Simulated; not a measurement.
A: WSi₂ (MoSi2 type, space group I4/mmm), a = b = 3.2292 Å, c = 7.8672 Å, α = β = γ = 90.00°
B: Sn (beta-Sn type, space group I4_1/amd), a = b = 5.947 Å, c = 3.212 Å, α = β = γ = 90.00°
C: NbAu2 (space group P6/mmm), a = b = 4.687 Å, c = 2.767 Å, α = β = 90.00°, γ = 120.00°
D: Ge2Sb2Te5 (Ge2Sb2Te5-Kooi type, space group P-3m1), a = b = 4.293 Å, c = 17.634 Å, α = β = 90.00°, γ = 120.00°
E: TiB2 (AlB2 type, space group P6/mmm), a = 3.0320 Å, b = 3.0320 Å, c = 3.2243 Å, α = 90.00°, β = 90.00°, γ = 120.00°

Scan: energy against volume (even scaling of the relaxed cell, symmetry kept). One method and one kind of scan serve all of them; meshes and ranges differ. All were relaxed with their symmetry unable to fall. NbAu2 is run without spin polarisation. Spin-orbit coupling is left out. TiB2 is run without spin polarisation. WSi2 is run without spin polarisation.

**Question.** Put the candidates in order of bulk modulus at fixed cell shape (fitted), lowest first, for PBE (plane waves to 420 eV, PAW, scalar-relativistic).

**Answer.** D (25.4 GPa), B (47.5 GPa), C (179 GPa), A (218 GPa), E (255 GPa)

(A scan under strain: stresses follow from slopes of the energy per volume, elastic moduli from its curvatures.)
